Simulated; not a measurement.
NiO (nearly rock salt) was relaxed and computed twice (plane waves, PAW), once with PBE and once with PBEsol.

|  | run 1 | run 2 |
|---|---|---|
| cell | a = 2.924 Å, b = 2.924 Å, c = 7.088 Å, α = 90.00°, β = 90.00°, γ = 120.00° | a = b = 2.9716 Å, c = 7.2310 Å, α = β = 90.00°, γ = 120.00° |
| gap (eV) | 0.73 | 0.94 |
| ΔH_f (eV/atom) | -0.60 | -0.61 |
| B₀ by P(V) fit (GPa) | 222 | 193 |
| electron conductivity mass (mₑ) | 0.90 | 0.95 |
| spin order and moments (μB) | antiferromagnetic; net 0.00 per atom; largest site about 1.2 | antiferromagnetic; net 0.00 per atom; largest site about 1.3 |

Problem. Which run used which functional?

Solution. Run 1 is PBEsol, run 2 is PBE.

Spin orders computed, not proven ground states: NiO, nearly rock salt with PBEsol antiferromagnetic; NiO, nearly rock salt with PBE antiferromagnetic. All cells were relaxed under the symmetry of their starts (and spin orders); stability against distortions was not tested throughout. No Hubbard U is applied.

Potentials: the earlier of the program's two PAW sets. The files were generated under PBE; for other functionals the program regenerates the frozen cores, and for LDA and PBEsol the local potential too.

The program is a plane-wave DFT code.

Formation energies count from the lowest solids of the elements computed at the same level, not from gases.
